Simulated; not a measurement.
The relaxed structure here is a generated cell of NbAs: the first start was made by a random draw of sites in a space group, and the end was not matched to a known phase here, so it may be hypothetical.

The end point of a relaxation of NbAs. Calculation: PBE (plane waves to 420 eV, PAW, scalar-relativistic).

```cif
data_As4Nb4
_chemical_formula_sum 'As4 Nb4'
_space_group_name_H-M_alt 'P 1'
_space_group_IT_number 1
_cell_length_a 4.92052
_cell_length_b 4.92052
_cell_length_c 7.64095
_cell_angle_alpha 90.000
_cell_angle_beta 90.000
_cell_angle_gamma 90.000
loop_
_space_group_symop_operation_xyz
  'x, y, z'
loop_
_atom_site_label
_atom_site_type_symbol
_atom_site_fract_x
_atom_site_fract_y
_atom_site_fract_z
_atom_site_occupancy
As1 As 0.50000 0.50000 0.50000 1
As2 As 0.50000 0.50000 0.17185 1
As3 As 0.50000 0.50000 0.82815 1
As4 As 0.00000 0.00000 0.00000 1
Nb1 Nb 0.50000 0.00000 0.50000 1
Nb2 Nb 0.00000 0.50000 0.50000 1
Nb3 Nb 0.50000 0.00000 0.00000 1
Nb4 Nb 0.00000 0.50000 0.00000 1
```

Problem. Determine the symmetry and give the standard cell with its independent sites.

Solution. Space group P4/mmm (No. 123); a = 4.9205 Å, b = 4.9205 Å, c = 7.6410 Å, α = 90.00°, β = 90.00°, γ = 90.00°

```tsv
atom	site	symmetry	x	y	z
As	1d	4/mmm	0.5000	0.5000	0.5000
As	2h	4mm	0.5000	0.5000	0.1719
As	1a	4/mmm	0.0000	0.0000	0.0000
Nb	2e	mmm.	0.0000	0.5000	0.5000
Nb	2f	mmm.	0.0000	0.5000	0.0000
```

Problem. Give the shortest distances between elements (the closest pairs, up to four, under 3.6 Å).

Solution. As–Nb 2.46 Å; As–As 2.51 Å; Nb–Nb 3.48 Å.

- Volume per atom = 23.12 Å³
- Band gap = zero (metallic)
- Density of states at the Fermi level = about 1.3 states/eV/atom (0.05 eV Fermi–Dirac broadening, 10×10×6 k-mesh)

No spin polarisation in the result. A magnetic state may lie lower.

The run could not lower the symmetry of its start; a shaken copy of this end point relaxes with PBE to Pm (No. 6), 0.74 eV/atom lower.
